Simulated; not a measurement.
## From formation energies to a reaction energy: InCu3

Method: DFT PBE, scalar-relativistic, plane waves, PAW. Settings: cutoff 420 eV, Γ-centred meshes spaced at most about 0.3 Å⁻¹, and about 0.25 Å⁻¹ or finer for metals (2π included), Gaussian smearing. No spin polarisation.

Formation energies are uncorrected and refer to the elements' standard structures at the same level.

All energies are static (0 K, no zero-point motion).

A trial structure of InCu3 (reached from: random cell; relaxed: space group Im-3m (No. 229), a = 5.134 Å) has a formation energy of 0.424 eV/atom. At its composition the lowest mixture among the elements and 7 reference phases computed alike (known compounds that weren't computed, and may change it: In4Cu9) consists of these:

```json
{"phase": "Cu (solid)", "source": "element", "ΔE_f (eV/atom)": "0.000"}
{"phase": "In3Cu7 (P-1)", "source": "Materials Project", "ΔE_f (eV/atom)": "-0.010"}
```

Question: Write the balanced decomposition and find its energy per atom, per formula unit and per mole of formula units.

Answer: Balancing In and Cu gives 3 InCu3 → 2 Cu + In3Cu7. The left side holds 12 atoms, and the products take 2/12 (Cu) and 10/12 (In3Cu7) of them. The mixture therefore lies at 2/12 × (0.000) + 10/12 × (-0.010) = -0.008 eV/atom. The reaction energy is -0.008 − (0.424) = -0.432 eV/atom. Times 4 atoms that is -1.728 eV per InCu3, and times 96.485 it is -167 kJ per mole of InCu3. Decomposition is downhill, so the trial structure is unstable against this mixture.
